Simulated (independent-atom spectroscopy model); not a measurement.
# X-ray reflectivity of BN / ZnO / V / Sn / GaAs

Simulated: specular X-ray reflectivity by Parratt recursion with Névot-Croce roughness and Henke factors; no beam divergence or background; θ is the grazing angle of incidence, not 2θ. Photon energy 8047.8 eV; layers from the top.

```tsv
layer	density (g/cm³)	thickness (nm)	roughness of its top (nm)
BN	1.82	2.16	0.27
ZnO	5.5	14.9	0.27
V	5.29	2.15	0.34
Sn	6.52	13.9	0.72
GaAs	5.32	substrate	0.81
```

(θ (°), log₁₀ R): (0.080, 0.00), (0.110, 0.00), (0.140, -0.01), (0.170, -0.01), (0.200, -0.01), (0.230, -0.01), (0.260, -0.02), (0.290, -0.04), (0.320, -0.11), (0.350, -0.79), (0.380, -1.12), (0.410, -1.18), (0.440, -1.65), (0.470, -1.70), (0.500, -1.88), (0.530, -2.34), (0.560, -2.30), (0.590, -2.19), (0.620, -2.40), (0.650, -2.91), (0.680, -3.02), (0.710, -2.86), (0.740, -3.00), (0.770, -3.33), (0.800, -3.37), (0.830, -3.26), (0.860, -3.38), (0.890, -3.85), (0.920, -4.75), (0.950, -4.16), (0.980, -3.89), (1.010, -3.96), (1.040, -4.18), (1.070, -4.25), (1.100, -4.11), (1.130, -4.07), (1.160, -4.26), (1.190, -4.80), (1.220, -5.01), (1.250, -4.44), (1.280, -4.23), (1.310, -4.21), (1.340, -4.25), (1.370, -4.20), (1.400, -4.17), (1.430, -4.27), (1.460, -4.49), (1.490, -4.60), (1.520, -4.42), (1.550, -4.27), (1.580, -4.24), (1.610, -4.27), (1.640, -4.29), (1.670, -4.31), (1.700, -4.38), (1.730, -4.50), (1.760, -4.56), (1.790, -4.50), (1.820, -4.43), (1.850, -4.42)

The reflectivity stays below one half from 0.35° on. Away from its ends the grid shows 9 minima deeper than 0.02 in log₁₀ R, and log₁₀ R is -4.4 at 1.85°.
